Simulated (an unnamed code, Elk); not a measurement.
Core holes on Ru in elemental Ru

```xyz
2
Lattice="2.6974 0.0000 0.0000 -1.3487 2.3361 0.0000 0.0000 0.0000 4.3699" Properties=species:S:1:pos:R:3 pbc="T T T"
Ru    0.0000    1.5574    1.0925
Ru    1.3487    0.7787    3.2774
```

The cell is held at a set volume and isn't relaxed, so it needn't be at zero pressure.

Computed with Elk 11.2.3 (with local patches); functional LDA, scalar-relativistic. Settings: a Γ-centred 11×11×6 k mesh, Fermi–Dirac smearing of 0.082 eV, R·Kmax = 7, lmax = 8, sphere radii Ru 2.40 bohr, no spin polarisation. Methods: all-electron APW+lo with Dirac cores.

Elk's basis wasn't converged run by run.

Part or all of an electron is taken from a core state of atom 1 (Ru) and put into the lowest empty bands, so the cell stays neutral. The hole repeats at 2.7 Å and is shared by both spins, which makes its energy higher than that of a spin-polarised hole, most of all for deep s shells.

PAW puts the pressure of this cell at -16.42 GPa.

| hole | ground-state level below the Fermi level (eV) | ΔE per electron (eV) | level below the new Fermi level (eV) | valence charge drawn into the sphere (e) |
| --- | --- | --- | --- | --- |
| 0.50 in 2p3/2 | 2777.32 | 2802.43 | 2828.00 | ? |
| 0.75 in 2p3/2 | 2777.32 | 2815.10 | 2853.31 | 0.892 |
| 1.00 in 2p3/2 | 2777.32 | 2827.77 | 2878.70 | 1.189 |

(1) Give the missing entry: row "0.50 in 2p3/2", column "valence charge drawn into the sphere (e)".

(2) Which two entries should agree by Slater's transition-state argument, and do they?

(3) What does the unnamed code give on PAW files with a hole dataset, in the same cell and mesh (cutoff 420 eV, files made under PBE, valence without spin)?

(4) Replace the atom by Rh (the equivalent core). How alike is the screening?

## Answers

(1) 0.593.

(2) The level at half a hole and the energy of the whole hole: 2828.00 against 2827.77 eV, a difference of 0.22 eV. The whole hole costs 50.5 eV more than the depth of the ground-state level.

(3) 2p 2869.09 eV. For p, d and f shells these are weighted means of the spin–orbit lines, which lie above the line of higher j. The two programs treat the hole's spin and the core's relativity in different ways, so their absolute values needn't agree.

(4) The sphere gains 1.161 e over the ground state, against 1.189 e of valence charge with the whole hole.

Wall time of the runs with 2 atoms in the input: unnamed code, 3.7 s. They ran on one thread of Intel Xeon 6975P-C (Granite Rapids). The hosts were shared with other jobs. The unnamed code was a development build.
